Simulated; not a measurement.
**PaGa in the CuAu-type structure**

Method: PBE, scalar-relativistic; collinear spin; PAW, 420 eV, Γ-centred 10×10×8 mesh, 0.05 eV Gaussian smearing; PAW files: the program's generated set soft_2.

```yaml
crystal:
  lattice:
    - [3.16609, 0.00000, 0.00000]
    - [0.00000, 3.16609, 0.00000]
    - [0.00000, 0.00000, 4.29050]
  atoms:
    - { symbol: Pa, position: [0.00000, 0.00000, 0.00000] }
    - { symbol: Ga, position: [0.50000, 0.50000, 0.50000] }
```

The start was a prototype's sites filled with these elements, not a measured cell.

Magnetic state: non-magnetic, site spin moments none.

Problem. Which orbitals carry the states at the Fermi level, and how many states are there?

Solution. Within 0.1 eV of it: Pa 5f 71 %, Pa 6d 21 % (shares among the projected shells; no valence p shell of Pa is among them). The Fermi level sits on a steep edge: the density of states is 2.2, 3.3 and 5.0 states/eV per cell at −0.1, 0 and +0.1 eV.

Density of states (tetrahedra, averaged over 0.5 eV; states/eV per cell of 2 atoms; energy in eV from the Fermi level):

| E (eV) | DOS |
| --- | --- |
| -5.60 | 0.8 |
| -5.10 | 0.3 |
| -4.60 | 0.0 |
| -4.10 | 0.1 |
| -3.60 | 0.3 |
| -3.10 | 0.8 |
| -2.60 | 1.7 |
| -2.10 | 2.0 |
| -1.60 | 1.5 |
| -1.10 | 2.0 |
| -0.60 | 2.1 |
| -0.10 | 2.9 |
| 0.40 | 6.7 |
| 0.90 | 7.2 |
| 1.40 | 5.7 |
| 1.90 | 4.8 |
| 2.40 | 1.8 |

These numbers lack spin–orbit coupling. The run wasn't fully tested for a lower electronic state.

The run behind this (2 atoms in its input, 2 SCF iterations) took 11 s (wall time) on 2 threads (processor not recorded). The program was a development build.
